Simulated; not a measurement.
GaP:
```xyz
4
Lattice="3.5650 0.0000 0.0000 -1.7825 3.0874 0.0000 0.0000 0.0000 6.0505" Properties=species:S:1:pos:R:3 pbc="T T T"
Ga     0.0000     0.0000     0.0000
Ga     0.0000     0.0000     3.0253
P      0.0000     2.0582     1.5126
P      1.7825     1.0291     4.5379
```

Relaxed with PBEsol. Special points in fractions of this cell's reciprocal vectors: Γ (0.000, 0.000, 0.000); M (0.500, 0.000, 0.000); K (0.333, 0.333, 0.000); A (0.000, 0.000, 0.500); L (0.500, 0.000, 0.500); H (0.333, 0.333, 0.500).

**Question.** List the band energies nearest the Fermi level at these points for DFT-PBEsol with spin–orbit coupling with PAW potentials.

**Answer.** In eV from the Fermi level; about four levels below and three above (degenerate sets whole), none deeper than 8.9 eV; points with the same levels are listed once.

```tsv
k	below	above
Γ	-0.14 -0.14 -0.09 -0.09	0.39 0.39 0.43 0.43
M	-4.45 -4.45 -2.58 -2.58	0.21 0.21 1.51 1.51
K	-3.25 -3.25 -3.21 -3.21	5.80 5.80 6.23 6.23
A	-4.69 -4.69 -4.69 -4.69	0.18 0.18 0.18 0.18
L	-0.10 -0.10 -0.10 -0.10	3.36 3.36 3.36 3.36
H	-0.32 -0.32 -0.31 -0.31	1.06 1.06 1.07 1.07
```

Space group P6_3/mmc (NiAs type). The cell is a constructed one: a structure type filled with these elements; neither database checked (COD, Materials Project) lists it. It is not the phase usual at ambient conditions (space group No. 216). The cell was relaxed with PBEsol under the symmetry of its start; its stability against distortions is not shown here.

Potentials: the earlier of the program's two PAW sets. The files were generated under PBE; for other functionals the program regenerates the frozen cores, and for LDA and PBEsol the local potential too.
